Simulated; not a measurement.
Si2Ni in space group P6/mmm (No. 191; Ni on 1a, Si on 2d), a = 4.223 Å, b = 4.223 Å, c = 2.468 Å, α = 90.00°, β = 90.00°, γ = 120.00°.

Relaxed with PBEsol.

Problem. Decompose the optical modes at the zone centre into irreducible representations, and say which are infrared and Raman allowed.

Solution. Point group 6/mmm: Γ_opt = A2u + B1g + E1u + E2g. Infrared: A2u, E1u. Raman: E2g.

Problem. Assign frequencies (DFPT, DFT-PBEsol with PAW potentials).

Solution. A2u 130i, E1u 108i, B1g 38i, E2g 341 cm⁻¹.

Subscripts of B labels follow the axes of the standard setting.

The cell is a constructed one: a structure type filled with these elements; neither database checked (COD, Materials Project) lists it. It is not the phase usual at ambient conditions (space group No. 225). The PBEsol relaxation kept the symmetry of its start. At this level the phase is dynamically unstable (imaginary phonons). The workflow began spin-polarised and lost its moments. A crystal of weakly bound units computed without a dispersion correction: the cell and the soft elastic constants depend strongly on that. As this level gives no gap, phonon frequencies hold no LO–TO term and depend on the k-mesh and smearing (Fermi–Dirac, 0.1 eV here).

Potentials: the earlier of the program's two PAW sets. The files were generated under PBE; for other functionals the program regenerates the frozen cores, and for LDA and PBEsol the local potential too.
